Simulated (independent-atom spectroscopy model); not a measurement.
**X-ray reflectivity of ZnO / SiC**

Simulated: specular X-ray reflectivity by Parratt recursion with Névot-Croce roughness and Henke factors; no beam divergence or background; θ is the grazing angle of incidence, not 2θ. Photon energy 8047.8 eV; layers from the top.

```
layer  density (g/cm³)  thickness (nm)  roughness of its top (nm)
  ZnO             5.47            4.74                       0.92
  SiC             3.21       substrate                       0.81
```

```csv
θ (°),log₁₀ R
0.1,-0.01
0.15,-0.01
0.2,-0.02
0.25,-0.04
0.3,-0.59
0.35,-0.91
0.4,-1.17
0.45,-1.40
0.5,-1.63
0.55,-1.86
0.6,-2.09
0.65,-2.33
0.7,-2.59
0.75,-2.86
0.8,-3.16
0.85,-3.47
0.9,-3.80
0.95,-4.11
1,-4.31
1.05,-4.39
1.1,-4.40
1.15,-4.40
1.2,-4.43
1.25,-4.49
1.3,-4.57
1.35,-4.68
1.4,-4.81
1.45,-4.96
1.5,-5.15
1.55,-5.35
1.6,-5.59
1.65,-5.86
1.7,-6.17
1.75,-6.54
1.8,-6.99
1.85,-7.53
1.9,-7.94
1.95,-7.83
2,-7.65
2.05,-7.56
2.1,-7.55
2.15,-7.59
2.2,-7.68
2.25,-7.80
2.3,-7.95
2.35,-8.12
2.4,-8.33
2.45,-8.56
2.5,-8.83
```

The reflectivity stays below one half from 0.3° on. Away from its ends the grid shows 1 minimum deeper than 0.02 in log₁₀ R, and log₁₀ R is -8.8 at 2.5°.
